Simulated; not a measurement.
# ZnCd3O: balancing the decomposition

Level of theory: DFT PBE, scalar-relativistic, plane waves, PAW. All cells share a 420 eV cutoff and Γ-centred k meshes spaced at most about 0.3 Å⁻¹ (about 0.25 or finer for metals, 2π included). No spin polarisation.

Energies over the elements count from the elements' standard structures at the same level (O₂ as a molecule), with no fitted energy shifts.

All energies are static (0 K, no zero-point motion).

A trial structure of ZnCd3O (reached from: LaSiPt3 type (P4mm); relaxed: space group P4mm (No. 99), a = 4.078 Å, c = 6.309 Å) has a formation energy of -0.148 eV/atom. At its composition the lowest mixture among the elements and 6 reference phases computed alike (others may be missing) consists of these:

```csv
phase,source,ΔE_f (eV/atom)
Cd (solid),element,-0.006
ZnO (P6_3mc),Materials Project,-1.424
```

The lowest database cell of Cd (-0.006) lies slightly below the reference, hence the non-zero entry.

Question: Write the balanced decomposition and find its energy per atom, per formula unit and per mole of formula units.

Answer: Balancing Zn, Cd and O gives ZnCd3O → 3 Cd + ZnO. The left side holds 5 atoms, and the products take 3/5 (Cd) and 2/5 (ZnO) of them. The mixture therefore lies at 3/5 × (-0.006) + 2/5 × (-1.424) = -0.573 eV/atom. The reaction energy is -0.573 − (-0.148) = -0.425 eV/atom. Times 5 atoms that is -2.125 eV per ZnCd3O, and times 96.485 it is -205 kJ per mole of ZnCd3O. Decomposition is downhill, so the trial structure is unstable against this mixture.
